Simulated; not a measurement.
**Ta3Al2N5: balancing the decomposition**

Computed with an electronic-structure code, DFT PBE, scalar-relativistic, plane waves, PAW. All cells share a 420 eV cutoff and Γ-centred k meshes spaced at most about 0.3 Å⁻¹ (about 0.25 or finer for metals, 2π included). No spin polarisation.

Formation energies are uncorrected and refer to the elements' standard structures at the same level (N₂ as a molecule).

All energies are static (0 K, no zero-point motion). Spin–orbit coupling, which can matter for Ta, is left out.

A trial structure of Ta3Al2N5 (reached from: Ta and Al ordered on tungsten carbide sites; relaxed: space group P-6m2 (No. 187), a = 2.922 Å, c = 13.837 Å) has a formation energy of -0.883 eV/atom. At its composition the lowest mixture among the elements and 11 reference phases computed alike (others may be missing) consists of these:

```tsv
phase	source	ΔE_f (eV/atom)
AlN (P6_3mc)	COD	-1.368
TaN (P-62m)	Materials Project	-1.164
```

Problem. Write the balanced decomposition and find its energy per atom, per formula unit and per mole of formula units.

Solution. Balancing Ta, Al and N gives Ta3Al2N5 → 2 AlN + 3 TaN. The left side holds 10 atoms, and the products take 4/10 (AlN) and 6/10 (TaN) of them. The mixture therefore lies at 4/10 × (-1.368) + 6/10 × (-1.164) = -1.246 eV/atom. The reaction energy is -1.246 − (-0.883) = -0.363 eV/atom. Times 10 atoms that is -3.630 eV per Ta3Al2N5, and times 96.485 it is -350 kJ per mole of Ta3Al2N5. Decomposition is downhill, so the trial structure is unstable against this mixture.
